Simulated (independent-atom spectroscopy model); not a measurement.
# Ion backscattering of Mg₂BiAsO₆

Material: Mg₂BiAsO₆, density 5.207 g/cm³ (from a DFT-relaxed cell). Calculated for a thin film: kinematic factor at the mean atomic weight, Rutherford cross section in the laboratory frame with L'Ecuyer screening, area = atoms × cross section. Energy loss, isotope splitting and nuclear resonances are left out, resolution is ideal, and atoms about as light as the ion give no peak.

Input settings:

```yaml
task: "rbs"
elements: ["Mg", "Bi", "As", "O"]
counts: [2, 1, 1, 6]
density: 5.207   # g/cm^3
ion: "H"
ion_energy: 0.1   # MeV
scattering_angle: 170   # deg
```

Conditions: 0.1 MeV ¹H ions, scattering angle 170°.

| energy (keV) | assignment | relative intensity | kinematic factor | cross section (b/sr) |
| --- | --- | --- | --- | --- |
| 77.9 | O | 6.7 | 0.7786 | 8.29 |
| 84.8 | Mg | 5.0 | 0.8482 | 18.6 |
| 94.8 | As | 18.2 | 0.9480 | 136 |
| 98.1 | Bi | 100.0 | 0.9810 | 745 |

**Question.** How do the shares of the listed intensity compare with the atomic fractions?

**Answer.** Bi: 77.0 % of the intensity, 10.0 % of the atoms; As: 14.0 % of the intensity, 10.0 % of the atoms; O: 5.1 % of the intensity, 60.0 % of the atoms; Mg: 3.8 % of the intensity, 20.0 % of the atoms. The Rutherford cross section grows roughly as Z².
